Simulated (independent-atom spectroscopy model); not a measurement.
## Ba₂ErInSe₅: ion backscattering

Material: Ba₂ErInSe₅, density 5.732 g/cm³ (from a DFT-relaxed cell). Calculated for a thin film: kinematic factor at the mean atomic weight, Rutherford cross section in the laboratory frame with L'Ecuyer screening, area = atoms × cross section. Energy loss, isotope splitting and nuclear resonances are left out, resolution is ideal, and atoms about as light as the ion give no peak.

Conditions: 2 MeV ⁴He ions, scattering angle 170°.

```csv
energy (keV),assignment,relative intensity,kinematic factor,cross section (b/sr)
1635,Se,92.3,0.8176,1.50
1741,In,38.3,0.8707,3.12
1781,Ba,100.0,0.8907,4.08
1819,Er,73.5,0.9094,5.99
```

Problem. How do the shares of the listed intensity compare with the atomic fractions?

Solution. Ba: 32.9 % of the intensity, 22.2 % of the atoms; Se: 30.4 % of the intensity, 55.6 % of the atoms; Er: 24.2 % of the intensity, 11.1 % of the atoms; In: 12.6 % of the intensity, 11.1 % of the atoms. The Rutherford cross section grows roughly as Z².
